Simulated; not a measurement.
BaSi2 in space group P4/mmm (No. 123; Si on 2f, Ba on 1b) at seven volumes, the unnamed program at the PBE level (PAW), shape and atoms relaxed at each. One row is withheld.

| V (Å³/atom) | P (GPa) |
|---|---|
| 23.336 | 5.07 |
| 24.105 | 3.09 |
| 24.875 | 1.40 |
| 25.644 | 0.00 |
| 26.413 | ? |
| 27.183 | -2.22 |
| 27.952 | -3.14 |

### Question
Fit the shown pressures and predict the withheld one.

### Answer
P = (3/2)B₀(x^(7/2) − x^(5/2))[1 + (3/4)(B′ − 4)(x − 1)] with x = (V₀/V)^(2/3). Least squares on the six rows gives V₀ = 25.641 Å³/atom, B₀ = 43.7 GPa, B′ = 4.39. At V = 26.413, x = 0.9804 and P = -1.21 GPa. The run itself gave -1.17 GPa.

A made-up cell: these elements were put on the sites of a structure type; neither database checked (COD, Materials Project) lists it. COD files the formula under space group No. 62, 191, so this cell is another polymorph or a model. Whether it is the stable phase at ambient conditions was not checked. Symmetry was held in the PBE relaxation; its stability against distortions is not shown here. Spin–orbit coupling is left out wherever it is not named.

Potentials: the later of the program's two PAW sets.
